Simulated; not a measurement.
Computed properties of ZnSnN₂

ZnSnN2:
```
ZnSnN2
1.0
    1.58782     0.91673     5.15600
   -1.58782     0.91673     5.15600
    0.00000    -1.83346     5.15600
Sn Zn N
1 1 2
Direct
  0.00000   0.00000   0.00000
  0.50000   0.50000   0.50000
  0.25285   0.25285   0.25285
  0.74715   0.74715   0.74715
```

Space group R-3m (No. 166); conventional cell a = b = 3.1756 Å, c = 15.4680 Å, α = β = 90.00°, γ = 120.00°.

Method: PBE+D3(BJ) (plane waves, PAW). The cell and atoms are relaxed at this level. Other levels are named where they apply.

### Cell and energy

* **Volume per atom**: 11.26 Å³
* **Density**: 7.82 g/cm³
* **Formation energy from the elements (no fitted shifts)**: 0.23 eV/atom

### Electronic structure

- Band gap: 0.66 eV (indirect)
- Valence-band maximum: off the standard path, at k = (-0.016, 0.190, -0.206) in fractions of the reciprocal vectors
- Conduction-band minimum: at Γ
- Smallest direct gap on the standard path: 0.77 eV
- Electron effective mass: 0.11 mₑ (isotropic)
- Electron effective mass with spin–orbit coupling: 0.12 mₑ (isotropic)
- Gap with spin–orbit coupling: 0.66 eV

### Mechanics

Bulk modulus (Birch–Murnaghan fit): 175 GPa
Pressure derivative B′: 4.8

A made-up cell: these elements were put on the sites of a structure type; neither database checked (COD, Materials Project) lists it. Whether it is the stable phase at ambient conditions was not checked. The PBE+D3(BJ) relaxation kept the symmetry of its start; whether a distortion lowers the energy is not shown. The references are the lowest solids computed at this level, not always the standard phases (solids in place of the gases). Scalar-relativistic: spin–orbit coupling is off unless named, which matters more the heavier the elements.

Potentials: the later of the program's two PAW sets.
